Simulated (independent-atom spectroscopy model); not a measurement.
**Ion backscattering of Hf₉NiMo₄**

Material: Hf₉NiMo₄, density 12.293 g/cm³ (from a DFT-relaxed cell). Calculated for a thin film: kinematic factor at the mean atomic weight, Rutherford cross section in the laboratory frame with L'Ecuyer screening, area = atoms × cross section. Energy loss, isotope splitting and nuclear resonances are left out, resolution is ideal, and atoms about as light as the ion give no peak.

Input settings:

```yaml
task: "rbs"
elements: ["Hf", "Ni", "Mo"]
counts: [9, 1, 4]
density: 12.293   # g/cm^3
ion: "H"
ion_energy: 0.1   # MeV
scattering_angle: 170   # deg
```

Conditions: 0.1 MeV ¹H ions, scattering angle 170°.

```
energy (keV)  assignment  relative intensity  kinematic factor  cross section (b/sr)
        93.4          Ni                 1.9            0.9341                  98.7
        95.9          Mo                16.5            0.9592                   215
        97.8          Hf               100.0            0.9778                   581
```

Task: How do the shares of the listed intensity compare with the atomic fractions?

Result: Hf: 84.5 % of the intensity, 64.3 % of the atoms; Mo: 13.9 % of the intensity, 28.6 % of the atoms; Ni: 1.6 % of the intensity, 7.1 % of the atoms. The Rutherford cross section grows roughly as Z².
